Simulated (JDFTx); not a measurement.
An input for JDFTx (a modified build) (Na(0001), linear PCM (GLSSA13), water, 1 M KCl; bohr, hartree) and the course of its log:

```
lattice \
  6.9707654147 3.4853827073 0.0000000000 \
  0.0000000000 6.0368599482 0.0000000000 \
  0.0000000000 0.0000000000 47.9990435655
coords-type Lattice
ion Na 0.6666666668 0.6666666668 -0.1851138780 0
ion Na 0.0000000002 0.0000000002 -0.0617046260 0
ion Na 0.6666666668 0.6666666668 0.0617046260 0
ion Na 0.0000000002 0.0000000002 0.1851138780 0
ion-species pseudo/na_pbe_v1.5.upf
elec-cutoff 20 100
elec-ex-corr gga-PBE
coulomb-interaction Slab 001
coulomb-truncation-embed 0 0 0
kpoint-folding 6 6 1
elec-smearing Fermi 0.01
elec-n-bands 28
electronic-scf nIterations 100 energyDiffThreshold 1e-08
fluid LinearPCM
pcm-variant GLSSA13
fluid-solvent H2O
fluid-cation K+ 1
fluid-anion Cl- 1
fluid-minimize nIterations 400 knormThreshold 1e-11
wavefunction read vac.wfns
elec-initial-eigenvals vac.eigenvals
dump-name f0.$VAR
dump End State Ecomponents EigStats BandEigs Forces ElecDensity IonicPositions Fillings Kpoints Dtot FluidDebug BoundCharge FluidDensity
```

```
[one cycle in 5 is shown, and the last three; fluid-solver lines are left out]
	FillingsUpdate:  mu: -0.083311913  nElectrons: 36.000000
SCF: Cycle:  0   F: -190.691102258989389   dF: -1.062e-03   |Residual|: 3.200e-03   |deigs|: 1.038e-03
	FillingsUpdate:  mu: -0.062148205  nElectrons: 36.000000
SCF: Cycle:  5   F: -190.691511014752678   dF: +6.546e-04   |Residual|: 3.166e-03   |deigs|: 1.137e-02
	FillingsUpdate:  mu: -0.055260924  nElectrons: 36.000000
SCF: Cycle: 10   F: -190.685684433242557   dF: -3.486e-03   |Residual|: 8.726e-03   |deigs|: 3.538e-03
	FillingsUpdate:  mu: -0.077008589  nElectrons: 36.000000
SCF: Cycle: 15   F: -190.691382236186797   dF: +7.749e-04   |Residual|: 2.609e-03   |deigs|: 3.863e-03
	FillingsUpdate:  mu: -0.065170159  nElectrons: 36.000000
SCF: Cycle: 20   F: -190.692809543452626   dF: -1.344e-04   |Residual|: 1.723e-03   |deigs|: 3.981e-03
	FillingsUpdate:  mu: -0.067069982  nElectrons: 36.000000
SCF: Cycle: 25   F: -190.693240277726318   dF: -1.603e-03   |Residual|: 1.925e-03   |deigs|: 7.802e-03
	FillingsUpdate:  mu: -0.059425793  nElectrons: 36.000000
SCF: Cycle: 30   F: -190.690222019348397   dF: +4.216e-05   |Residual|: 5.094e-03   |deigs|: 3.107e-04
	FillingsUpdate:  mu: -0.062321847  nElectrons: 36.000000
SCF: Cycle: 35   F: -190.692562912834831   dF: +3.759e-04   |Residual|: 1.837e-03   |deigs|: 2.180e-03
	FillingsUpdate:  mu: -0.062319269  nElectrons: 36.000000
SCF: Cycle: 40   F: -190.693059107020417   dF: -4.702e-03   |Residual|: 1.425e-03   |deigs|: 8.006e-03
	FillingsUpdate:  mu: -0.060328485  nElectrons: 36.000000
SCF: Cycle: 45   F: -190.692649374006095   dF: -8.474e-05   |Residual|: 2.060e-03   |deigs|: 1.023e-03
	FillingsUpdate:  mu: -0.061049313  nElectrons: 36.000000
SCF: Cycle: 50   F: -190.692012597688546   dF: -2.275e-05   |Residual|: 2.535e-03   |deigs|: 2.857e-04
	FillingsUpdate:  mu: -0.059740508  nElectrons: 36.000000
SCF: Cycle: 55   F: -190.692203043466179   dF: +1.694e-04   |Residual|: 3.334e-03   |deigs|: 9.303e-04
	FillingsUpdate:  mu: -0.059160672  nElectrons: 36.000000
SCF: Cycle: 60   F: -190.691630358620245   dF: -4.722e-05   |Residual|: 2.987e-03   |deigs|: 1.730e-04
	FillingsUpdate:  mu: -0.059667850  nElectrons: 36.000000
SCF: Cycle: 65   F: -190.692422329708648   dF: -2.820e-04   |Residual|: 2.308e-03   |deigs|: 9.024e-04
	FillingsUpdate:  mu: -0.057608296  nElectrons: 36.000000
SCF: Cycle: 70   F: -190.690884239932927   dF: +8.800e-04   |Residual|: 3.691e-03   |deigs|: 1.703e-03
	FillingsUpdate:  mu: -0.054454422  nElectrons: 36.000000
SCF: Cycle: 75   F: -190.687018462830764   dF: +2.418e-03   |Residual|: 6.470e-03   |deigs|: 2.706e-03
	FillingsUpdate:  mu: -0.063614352  nElectrons: 36.000000
SCF: Cycle: 80   F: -190.692900350249630   dF: +5.222e-04   |Residual|: 1.543e-03   |deigs|: 3.187e-03
	FillingsUpdate:  mu: -0.063999869  nElectrons: 36.000000
SCF: Cycle: 85   F: -190.692897539400235   dF: +2.165e-04   |Residual|: 1.474e-03   |deigs|: 1.717e-03
	FillingsUpdate:  mu: -0.063229404  nElectrons: 36.000000
SCF: Cycle: 90   F: -190.693235668354760   dF: -5.478e-04   |Residual|: 1.205e-03   |deigs|: 3.730e-03
	FillingsUpdate:  mu: -0.060451743  nElectrons: 36.000000
SCF: Cycle: 95   F: -190.692573552238741   dF: -1.567e-03   |Residual|: 2.918e-03   |deigs|: 2.377e-03
	FillingsUpdate:  mu: -0.061566089  nElectrons: 36.000000
SCF: Cycle: 97   F: -190.693057072360745   dF: -4.454e-04   |Residual|: 1.596e-03   |deigs|: 2.957e-03
	FillingsUpdate:  mu: -0.059495030  nElectrons: 36.000000
SCF: Cycle: 98   F: -190.691596639435204   dF: +1.460e-03   |Residual|: 3.927e-03   |deigs|: 3.827e-03
	FillingsUpdate:  mu: -0.060016883  nElectrons: 36.000000
SCF: Cycle: 99   F: -190.692110543674886   dF: -5.139e-04   |Residual|: 2.627e-03   |deigs|: 5.491e-03
SCF: None of the convergence criteria satisfied after 100 iterations.
IonicMinimize: Iter:   0  F: -190.692110543674886  |grad|_K:  0.000e+00
IonicMinimize: Converged (|grad|_K<1.000000e-04).
```

This run gave no converged result. The electronic loop ended without meeting its threshold, so the last energy, levels and forces aren't results.
